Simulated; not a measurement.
The relaxed structure here is a generated cell of B: the first start was made by placing the elements on the sites of a structure type, and the end was not matched to a known phase here, so it may be hypothetical.

The end point of a relaxation of B. Computed with r2SCAN (plane waves to 500 eV, PAW, scalar-relativistic).

```
CELL_PARAMETERS angstrom
      2.87387     0.00000     0.00000
     -1.43693     2.48884     0.00000
      0.00000     0.00000     1.78456
ATOMIC_POSITIONS crystal
  B  0.33333 0.66667 0.78378
  B  0.66667 0.33333 0.21622
```

Q: Determine the symmetry and give the standard cell with its independent sites.

A: Space group P-3m1 (No. 164); a = b = 2.8739 Å, c = 1.7846 Å, α = β = 90.00°, γ = 120.00°

```csv
atom,site,symmetry,x,y,z
B,2d,3m.,0.6667,0.3333,0.2162
```

Q: Give the shortest distances between elements (the closest pairs, up to four, under 3.6 Å).

A: B–B 1.78 Å.

```json
{
  "volume_per_atom": "6.38 Å³",
  "band_gap": "no gap (metallic)",
  "Density of states at the Fermi level": "about 0.27 states/eV/atom (0.05 eV Fermi–Dirac broadening, 19×19×26 k-mesh)"
}
```

No spin polarisation in the result.

The run could not lose the symmetry of its start: the end is stationary, and may be a saddle point rather than a minimum.

It was reached from a disturbed copy of a P6/mmm (No. 191) cell, against which it lies -0.17 eV/atom.
